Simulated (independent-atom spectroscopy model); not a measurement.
X-ray reflectivity of SiC / WS₂ / MgO

Simulated: specular X-ray reflectivity by Parratt recursion with Névot-Croce roughness and Henke factors; no beam divergence or background; θ is the grazing angle of incidence, not 2θ. Photon energy 8047.8 eV; layers from the top.

```tsv
layer	density (g/cm³)	thickness (nm)	roughness of its top (nm)
SiC	2.74	2.88	0.87
WS₂	6.79	16.8	0.14
MgO	3.58	substrate	0.55
```

(θ (°), log₁₀ R): (0.100, -0.01), (0.150, -0.02), (0.200, -0.03), (0.250, -0.05), (0.300, -0.11), (0.350, -0.35), (0.400, -1.26), (0.450, -1.68), (0.500, -1.64), (0.550, -2.18), (0.600, -3.56), (0.650, -2.95), (0.700, -2.80), (0.750, -3.03), (0.800, -3.52), (0.850, -4.64), (0.900, -4.25), (0.950, -3.56), (1.000, -3.42), (1.050, -3.63), (1.100, -4.25), (1.150, -4.17), (1.200, -3.71), (1.250, -3.65), (1.300, -3.89), (1.350, -4.35), (1.400, -4.26), (1.450, -4.00), (1.500, -4.00), (1.550, -4.25), (1.600, -4.64), (1.650, -4.59), (1.700, -4.39), (1.750, -4.39), (1.800, -4.61), (1.850, -4.94), (1.900, -4.96), (1.950, -4.78), (2.000, -4.74), (2.050, -4.89), (2.100, -5.15), (2.150, -5.23), (2.200, -5.09), (2.250, -5.03), (2.300, -5.11), (2.350, -5.30), (2.400, -5.40), (2.450, -5.33), (2.500, -5.27), (2.550, -5.32), (2.600, -5.45), (2.650, -5.55), (2.700, -5.53), (2.750, -5.49), (2.800, -5.51), (2.850, -5.61), (2.900, -5.70), (2.950, -5.71), (3.000, -5.69), (3.050, -5.70)

The reflectivity stays below one half from 0.35° on. Away from its ends the grid shows 11 minima deeper than 0.02 in log₁₀ R, and log₁₀ R is -5.7 at 3.05°.
